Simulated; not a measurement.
InSb:
```xyz
2
Lattice="4.6221 0.0000 0.0000 -2.3110 4.0028 0.0000 0.0000 0.0000 28.0000" Properties=species:S:1:pos:R:3 pbc="T T F"
In     0.0000     2.6686    14.3586
Sb     2.3110     1.3343    13.6414
```
Free-standing layer in the xy plane with vacuum along z and no interaction between images.

Relaxed with r²SCAN+D4. Special points in fractions of this cell's reciprocal vectors: Γ (0.000, 0.000, 0.000); M (0.500, 0.000, 0.000); K (0.333, 0.333, 0.000).

### Question
List the band energies nearest the valence-band maximum at these points for r²SCAN+D4 with spin–orbit coupling in a plane-wave PAW code.

### Answer
In eV from the valence-band maximum; about four levels below and three above (degenerate sets whole), none deeper than 8.9 eV; … stands for higher levels left out; points with the same levels are listed once.

| k | below | above |
|---|---|---|
| Γ | -0.49 -0.49 0.00 0.00 | 0.91 0.91 3.12 3.12 |
| M | -1.52 -1.52 -0.69 -0.69 | 1.37 1.37 2.43 2.43 |
| K | -2.85 -2.71 -0.28 -0.23 | 1.33 1.42 … |

Space group P3m1 (buckled honeycomb). The layer was typed in or built on a layer type; whether it exists free-standing was not checked. The cell was relaxed with r²SCAN+D4 under the symmetry of its start; whether a distortion lowers the energy is not shown.

Potentials: the later of the program's two PAW sets.
